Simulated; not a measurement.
**SCF questions for Mg**

Mg is taken in the coordinates of a database entry, unrelaxed (space group Im-3m), 1 atom in the cell. Forces or pressure are large there, so the entry is far from the computed equilibrium and may be faulty or of a sample under other conditions. Source: COD entry 1538898; the sample's temperature and pressure aren't taken into account, and it need not be the stable phase.

```
CELL_PARAMETERS angstrom
-1.47650 1.47650 1.47650
1.47650 -1.47650 1.47650
1.47650 1.47650 -1.47650
ATOMIC_POSITIONS crystal
Mg 0.00000 0.00000 0.00000
```

Numbers behind element symbols give the atom's place in this list.

The calculation used a development build ahead of 0.2.0, DFT, PBE, PAW, plane waves, scalar-relativistic.

```
Plane-wave cutoff : 420 eV
k-point mesh      : 14×14×14 (Γ-centred)
Occupations       : Fermi–Dirac smearing, 0.05 eV
Spin              : off
```

The starting density is a sum of atomic densities corrected by a trained network, so it is already close to self-consistency.

Default run: converged in 6 iterations, with no gap on the k-mesh. The search for lower states is off, and runs that name a mixer don't switch to direct minimisation.

(1) What happens with 1 band beyond the filled ones (limit 50 iterations)?

(2) What happens with Broyden, β 0.3, history 16, no preconditioner (limit 50 iterations)?

(3) What happens with cold smearing, width 0.8 eV (limit 50 iterations)?

(4) Rank these settings by the iterations they needed, fewest first.
A. Broyden, β 0.1, history 2, no preconditioner
B. linear mixing, β 0.3, no preconditioner
C. 1 band beyond the filled ones
D. Broyden, β 0.5, history 3, no preconditioner

## Answers

(1) Converged in 6 iterations: the same free energy.

(2) Converged in 4 iterations: the same free energy.

(3) Converged in 4 iterations: free energy shifted by -6.0 meV/atom, zero-width estimate shifted by -6.0 meV/atom, pressure 62.6 GPa against 62.7.

(4) D (4), A (5), C (6), B (11).

Timing: 7 timed runs behind this took 0.51 to 0.74 s of wall time each (median 0.56 s), on 2 threads of Arm Neoverse V1. Launch command: `dft run input.yaml --threads 2 --pin off --max-ram 5120MiB --backend cpu --events-out ev --progress --plain --runs-dir out`. The hosts were shared with other jobs, which can slow a run.
